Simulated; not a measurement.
Crystals of one structure type (rock salt), relaxed and computed with an electronic-structure code at the PBEsol level (PAW).

```json
[
 {"crystal": "ZrMo", "a (Å)": "5.422", "ΔH_f (eV/atom)": "1.01", "B₀ by P(V) fit (GPa)": "126", "highest Γ mode, no LO–TO term (cm⁻¹)": "236"},
 {"crystal": "ZrRu", "a (Å)": "5.287", "ΔH_f (eV/atom)": "0.10", "B₀ by P(V) fit (GPa)": "154", "highest Γ mode, no LO–TO term (cm⁻¹)": "170"},
 {"crystal": "ZrAg", "a (Å)": "[?]", "ΔH_f (eV/atom)": "[?]", "B₀ by P(V) fit (GPa)": "[?]", "highest Γ mode, no LO–TO term (cm⁻¹)": "[?]"},
 {"crystal": "ZrTa", "a (Å)": "5.575", "ΔH_f (eV/atom)": "1.18", "B₀ by P(V) fit (GPa)": "105", "highest Γ mode, no LO–TO term (cm⁻¹)": "206"}
]
```

**Question.** Complete the blanks.

**Answer.** 
- ZrAg, a (Å): 5.584
- ZrAg, ΔH_f (eV/atom): 0.46
- ZrAg, B₀ by P(V) fit (GPa): 103
- ZrAg, highest Γ mode, no LO–TO term (cm⁻¹): 156

Typed or built starts, not in the databases checked: ZrMo, rock salt; ZrRu, rock salt; ZrAg, rock salt; ZrTa, rock salt. Unstable at this level: ZrMo, rock salt; ZrRu, rock salt; ZrAg, rock salt; ZrTa, rock salt. All cells were relaxed under the symmetry of their starts (and spin orders); stability against distortions was not tested throughout. Rows with no word on spin ran without spin polarisation. Scalar-relativistic: spin–orbit coupling is off unless named, which matters more the heavier the elements.

Potentials: the earlier of the program's two PAW sets. The files were generated under PBE; for other functionals the program regenerates the frozen cores, and for LDA and PBEsol the local potential too.

Formation energies count from the lowest solids of the elements computed at the same level, not from gases.
